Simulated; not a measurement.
Input file for the program:

Input:
```yaml
crystal:
  lattice:
    - [2.8755538696, 0.0, 0.0]
    - [-1.4377769348, 2.490302701, 0.0]
    - [0.0, 0.0, 4.7571799194]
  atoms:
    - { symbol: Au, position: [0.3333333333, 0.6666666667, 0.75] }
    - { symbol: Au, position: [0.6666666667, 0.3333333333, 0.25] }
kpoints:
  mp_grid: { grid: [16, 16, 9] }
  band_path:
    path:
      - [[0.0, 0.0, 0.0], [0.5, 0.0, 0.0], [0.3333333333, 0.3333333333, 0.0], [0.0, 0.0, 0.0], [0.0, 0.0, 0.5], [0.5, 0.0, 0.5], [0.3333333333, 0.3333333333, 0.5], [0.0, 0.0, 0.5]]  # Γ-M-K-Γ-A-L-H-A
      - [[0.5, 0.0, 0.5], [0.5, 0.0, 0.0]]  # L-M
      - [[0.3333333333, 0.3333333333, 0.5], [0.3333333333, 0.3333333333, 0.0]]  # H-K
    npoints: 12
basis: { xc_grid: 2 }
hamiltonian:
  xc: pbesol
  pseudopotentials: { kind: paw }
scf:
  n_extra_bands: 8
  convergence: { dr2_threshold: 0.0000000001 }
  occupations: { method: gaussian, width: 0.1 }
checkpoint: { write: metal.run }
output:
  forces: true
  stress: true
  eigenvalues: true
  cutoff_correction: 700 eV
  dos:
    e_range: [-15.0, 12.0]
    de: 0.05
    nscf_kmesh: { grid: [25, 25, 13] }
    projected: { site_lists: { cell: [Au] } }
```

Output (shortened):

```
Pseudopotential: Au, paw, valence charge 19
Functional definition: PBEsol
Crystal: 2 atoms, lattice volume = 34.066 Å³
Basis set: ecut = 420 eV, 663 PW (Γ), exchange–correlation on 40×40×64 points (8 copies of the dense FFT grid, shifted against one another)
Bands: 27, of which v1, the nominal top of the filled ones, is band 19 counted from 1 (18 counted from 0)
Symmetry: 24 space group operations
Space group: P63/mmc (ITA 194), of the structure as read, at distance tolerance 3.2e-5 Å
k-points: 150 of 2304
SCF iter   1: F=—  HF=-26014.178725 eV  |F-HF|=—  |Δ(HF+E_count)|=         —  Δρ=6.78e-3  dr2=1.42e-2  ethr=1.77e-3  ⟨swp⟩=5.0  Hψ=16029  notcnv=0  defer=62
preconditioner: auto → Kerker (q_TF=auto, 2.778 Å⁻¹)
SCF iter   2: F=—  HF=-26014.176044 eV  |F-HF|=—  |Δ(HF+E_count)|=   2.68e-3  Δρ=3.01e-3  dr2=2.50e-3  ethr=3.75e-5  ⟨swp⟩=2.0  Hψ=6781  notcnv=0  defer=100
SCF iter   3: F=—  HF=-26014.175396 eV  |F-HF|=—  |Δ(HF+E_count)|=   6.48e-4  Δρ=6.90e-4  dr2=7.96e-5  ethr=6.58e-6  ⟨swp⟩=2.1  Hψ=4904  notcnv=0  defer=100
SCF iter   4: F=—  HF=-26014.175395 eV  |F-HF|=—  |Δ(HF+E_count)|=   1.69e-6  Δρ=1.15e-4  dr2=2.26e-6  ethr=2.09e-7  ⟨swp⟩=2.6  Hψ=6228  notcnv=0  defer=100
SCF iter   5: F=—  HF=-26014.175397 eV  |F-HF|=—  |Δ(HF+E_count)|=   1.93e-6  Δρ=2.48e-5  dr2=2.24e-7  ethr=5.94e-9  ⟨swp⟩=2.7  Hψ=6764  notcnv=0  defer=100
SCF iter   6: F=—  HF=-26014.175397 eV  |F-HF|=—  |Δ(HF+E_count)|=   2.57e-8  Δρ=4.51e-6  dr2=6.46e-9  ethr=5.90e-10  ⟨swp⟩=2.3  Hψ=5564  notcnv=0  defer=100
SCF iter   7: F=—  HF=-26014.175397 eV  |F-HF|=—  |Δ(HF+E_count)|=  4.40e-10  Δρ=7.71e-7  dr2=2.06e-10  ethr=1.70e-11  ⟨swp⟩=1.6  Hψ=4190  notcnv=0  defer=100
SCF iter   8: F=-26014.175397 eV  HF=-26014.175397 eV  |F-HF|=7.28e-12  |Δ(HF+E_count)|=  3.64e-11  Δρ=1.37e-7  dr2=5.09e-12  ethr=1.00e-12  ⟨swp⟩=8.2  Hψ=16849  notcnv=0
SCF 1 converged in 8 iterations: F = -26014.175397 eV  dr2 = 5.09e-12
NSCF: frozen V_eff on 111 k-points
NSCF: frozen V_eff on 455 k-points
SCF converged after 8 iterations
Free energy (F): -26014.175397 eV
Harris-Foulkes:  -26014.175397 eV  (|F-HF|=7.28e-12)
Internal energy: -26014.170301 eV  (E = F + TS)
E sigma→0 (E₀):  -26014.172849 eV
Entropy (-TS):   -0.005095 eV (-2.548 meV/atom)
Estimated correction to a cutoff of 700 eV: -0.002538 eV
Fermi energy:    20.437318 eV
--- Per-component energies (eV) ---
  E_band       = -420.161901
  E_kinetic    = 1209.340613
  E_local      = -3411.152354  (includes V_loc(G=0)·N_el)
  E_nonlocal   = 155.284404
  E_hartree    = 1451.402385
  E_xc         = -453.215211
  E_vxc        = -549.285158  (∫ρ·V_xc dr)
  E_paw        = -19131.430551  (= ΣΔE_a)
  E_vpaw       = -727.157088  (= ΣTr[D̂ρ^β])
  E_aug_tail   = 0.002849  (compensation charges beyond the density's cutoff)
  E_ewald      = -5835.021396
  E_core_change = 0.618958  (= ΣΔE_core)
  E_smearing   = -0.005095  (= −TS)
  E_closure    = 0.000000  (closes the sum)
  Σ components = -26014.175397   (vs F -26014.175397, Δ=0.00e0)
  [band-id]    e_kinetic+e_local+e_nonlocal+2·e_hartree+e_vxc+e_vpaw+e_augmentation_tail = -420.161963   (vs E_band -420.161901, Δ=-6.21e-5)
--- Forces (eV/Å), atoms counted from 1 ---
  atom   1  Au     0.00000000     0.00000000     0.00000000
  atom   2  Au     0.00000000     0.00000000     0.00000000
  max |Σ_I F_I| component: 1.85e-17 eV/Å
--- Stress (GPa, compression-positive) ---
        0.002024       0.000000       0.000000
        0.000000       0.002024       0.000000
        0.000000       0.000000       0.001859
  P = ⅓ Tr σ = 0.0020 GPa (0.020 kbar)
--- Band table (eV; the first three rows and the last of 150) ---
  k-point 0: bands = ["-85.0260", "-85.0150", "-36.5382", "-36.3543", "-36.3543", "-36.3274", "-36.3233", "-36.3233", "10.5239", "13.0725", "15.6844", "15.8912", "15.8912", "16.2267", "16.2267", "16.8298", "16.8298", "18.2899", "18.2899", "19.3249", …
  k-point 1: bands = ["-85.0257", "-85.0154", "-36.5319", "-36.3534", "-36.3534", "-36.3338", "-36.3243", "-36.3243", "10.6297", "13.0692", "15.6555", "15.8599", "15.8599", "16.1917", "16.1917", "16.9182", "16.9182", "18.2763", "18.2763", "18.6671", …
  k-point 2: bands = ["-85.0248", "-85.0163", "-36.5138", "-36.3523", "-36.3507", "-36.3507", "-36.3270", "-36.3270", "10.9385", "13.0356", "15.5826", "15.8049", "15.8049", "16.1001", "16.1001", "17.1372", "17.1372", "17.4859", "18.2249", "18.2249", …
  k-point 149: bands = ["-85.0112", "-85.0110", "-36.5025", "-36.5019", "-36.4636", "-36.4542", "-36.3742", "-36.3720", "14.4149", "14.4205", "15.0541", "15.1923", "15.7958", "15.8776", "16.7221", "16.8906", "18.3104", "18.3872", "23.7335", "24.6227", …
```

Cost: around 25 core-seconds (rough) on shared cores.

Space group P6_3/mmc (hcp (Mg type)). The first step of the workflow began from a Materials Project structure, measured or hypothetical; the Crystallography Open Database files this formula in space group No. 194, but the cells were not matched. It is not the phase usual at ambient conditions (space group No. 225). Symmetry was held in the PBEsol relaxation; its stability against distortions is not shown here. Spin–orbit coupling is left out wherever it is not named.

Potentials: the later of the program's two PAW sets.

The program is a plane-wave DFT code.
